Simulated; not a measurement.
MgO:
```
MgO
1.0
    1.48145     0.85531    19.76162
   -1.48145     0.85531    19.76162
    0.00000    -1.71063    19.76162
Mg O
8 8
Direct
  0.37563   0.37563   0.37563
  0.62437   0.62437   0.62437
  0.79230   0.79230   0.79230
  0.20770   0.20770   0.20770
  0.91539   0.91539   0.91539
  0.08461   0.08461   0.08461
  0.50000   0.50000   0.50000
  0.00000   0.00000   0.00000
  0.14615   0.14615   0.14615
  0.85385   0.85385   0.85385
  0.43846   0.43846   0.43846
  0.56154   0.56154   0.56154
  0.31288   0.31288   0.31288
  0.68712   0.68712   0.68712
  0.26918   0.26918   0.26918
  0.73082   0.73082   0.73082
```

Relaxed with r²SCAN. Special points in fractions of this cell's reciprocal vectors: Γ (0.000, 0.000, 0.000); T (0.500, 0.500, 0.500); H2 (0.832, 0.168, 0.500); H0 (0.500, -0.168, 0.168); L (0.500, 0.000, 0.000); S0 (0.334, -0.334, 0.000); S2 (0.666, 0.000, 0.334); F (0.500, 0.000, 0.500).

**Question.** List the band energies nearest the valence-band maximum at these points for DFT-r²SCAN with PAW potentials.

**Answer.** In eV from the valence-band maximum; about four levels below and three above (degenerate sets whole), none deeper than 8.9 eV; points with the same levels are listed once.

```
k                                       below            above
--  -----------------------------------------  ---------------
Γ   -0.13 -0.13 -0.13 -0.13 -0.02 -0.02 -0.01   4.98 5.80 6.30
T                     -0.07 -0.07 -0.04 -0.04   5.04 5.60 6.56
H2              -1.19 -1.19 -1.14 -0.50 -0.50  8.38 8.59 11.41
L                     -0.77 -0.73 -0.65 -0.46   7.33 7.56 9.23
F                     -0.83 -0.72 -0.72 -0.43   7.32 7.57 9.25
```

Space group R-3m. The first step of the workflow began from a Materials Project structure, measured or hypothetical; the Crystallography Open Database copy checked does not list it. It is not the phase usual at ambient conditions (space group No. 225). Symmetry was held in the r²SCAN relaxation; whether a distortion lowers the energy is not shown.

Potentials: the earlier of the program's two PAW sets. The files were generated under PBE; for other functionals the program regenerates the frozen cores, and for LDA and PBEsol the local potential too.
